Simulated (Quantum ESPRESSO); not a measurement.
**Electric field gradients in KZnF₃ (changed cell)**

```yaml
crystal:
  lattice:
    - [4.00695, 0.00000, 0.00000]
    - [0.00000, 4.00695, 0.00000]
    - [0.00000, 0.00000, 4.12837]
  atoms:
    - { symbol: K, position: [0.00000, 0.00000, 0.00000] }
    - { symbol: Zn, position: [0.50000, 0.50000, 0.50000] }
    - { symbol: F, position: [0.00000, 0.50000, 0.50000] }
    - { symbol: F, position: [0.50000, 0.00000, 0.50000] }
    - { symbol: F, position: [0.50000, 0.50000, 0.00000] }
```
The cell was made here from a computed Materials Project entry: strained by +2 % along the cube axis and by -1 % across it, atoms relaxed (PBE without dispersion, pw.x of a modified build of Quantum ESPRESSO, symmetry kept). The parent is KZnF3 in Pm-3m; whether this form has been observed was not checked. Stability against distortions was not tested.

Convention: |Vzz| is the largest principal value, η_Q = (Vxx − Vyy)/Vzz, |C_Q| = |eQVzz/h|. Cores are frozen. Against all-electron runs on small test molecules, this scheme's |Vzz| missed by +4 % on Zn, −6 to +4 % (−29 % in KF) on F. Static lattice: thermal averaging is not included.

Quadrupole moments taken as inputs (sizes, barn, from the tables of PySCF and pymatgen): ³⁹K 0.0585, ⁶⁷Zn 0.15.

Task: What do the calculations give at each independent site (field gradients by the PAW reconstruction of the field gradient on a scalar-relativistic PBE ground state (Quantum ESPRESSO, JTH datasets), 22.5 Ha, k-mesh 6×6×6 through Γ)?

Result: 
| site | site symmetry | Vzz (10²¹ V/m²) | η_Q | ∣C_Q∣ (MHz) |
|---|---|---|---|---|
| K (atom 1) | 4/mmm | under 0.2 | – | under 0.27 (³⁹K) |
| Zn (atom 2) | 4/mmm | 1.75 | 0.00 | 6.35 (⁶⁷Zn) |
| F1 (atoms 3, 4) | mmm | 10.34 | 0.03 | – |
| F2 (atom 5) | 4/mmm | 9.52 | 0.00 | – |
